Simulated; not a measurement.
Nb$_{2}$O$_{5}$ (C2/c) was relaxed and computed twice (plane waves, PAW), once with LDA and once with r²SCAN.

```csv
,run 1,run 2
cell,"a = 12.7945 Å, b = 4.8931 Å, c = 5.5783 Å, α = 90.00°, β = 104.56°, γ = 90.00°","a = 12.716 Å, b = 4.835 Å, c = 5.487 Å, α = 90.00°, β = 104.98°, γ = 90.00°"
gap (eV),3.05,2.64
ΔH_f (eV/atom),-2.86,-2.77
electron conductivity mass (mₑ),1.2,1.2
```

Q: Which run used which functional?

A: Run 1 is r²SCAN, run 2 is LDA.

Standing as an ambient phase not checked: Nb2O5, C2/c (Nb on 8f, O on 8f, O on 4e, O on 8f). All cells were relaxed under the symmetry of their starts (and spin orders); stability against distortions was not tested throughout. Rows with no word on spin ran without spin polarisation. Spin–orbit coupling is left out wherever it is not named.

Potentials: the later of the program's two PAW sets.

The program is a plane-wave DFT code.

Formation energies count from the lowest solids of the elements computed at the same level, not from gases.
